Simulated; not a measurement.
# Ag₂Au: reading a single point

```
Ag Au
1.0
     4.18584    0.04399    0.00035
     0.07172    6.94285    0.15509
     0.00062    0.17053    7.31020
Ag Au
8 4
Direct
  0.77846 0.10811 0.43071
  0.64376 0.90265 0.93329
  0.33405 0.39902 0.56025
  0.16850 0.61940 0.11808
  0.44101 0.73350 0.39057
  0.03483 0.26772 0.89615
  0.90618 0.74276 0.62842
  0.50397 0.26603 0.14005
  0.08716 0.97041 0.12898
  0.34183 0.02215 0.66119
  0.62533 0.49108 0.83206
  0.86394 0.51130 0.34490
```

The numbers come from plane-wave PAW DFT: r2SCAN, no spin polarisation, 500 eV, 4×3×3 (shifted by 0.5, 0, 0.5 steps) k points, fermi-dirac occupations (width 0.1007 eV). Nothing was relaxed.

**Charges.** Bader charges in e: Ag +0.15, Au -0.33 to -0.27. In the mean Ag gives up most and Au takes most.
**Formation energy.** 0.54 eV an atom against the elements' usual phases (free molecules for gases, crystals otherwise, with no correction for O₂ or N₂), so at this geometry it isn't bound against them. Relaxing would lower it.
**Forces.** The largest is on Ag4: 8.87 eV/Å, components (3.88, -0.29, -7.97). It makes 156° with the line to a nearest neighbour, Au12 at 2.21 Å, pointing away from it.
**Electronic structure.** It is a metal, with about 3.3 states/eV a cell as the mean within 0.25 eV of the Fermi level.

Origin: a cell with some sites substituted, so it need not be a known compound. Caveats: the k mesh is coarse if the cell is a metal; atoms or cell far from equilibrium.

Cost: the run behind this (12 atoms in its input) took 4.4 min of wall time on 2 threads (processor not recorded). The program was a development build.
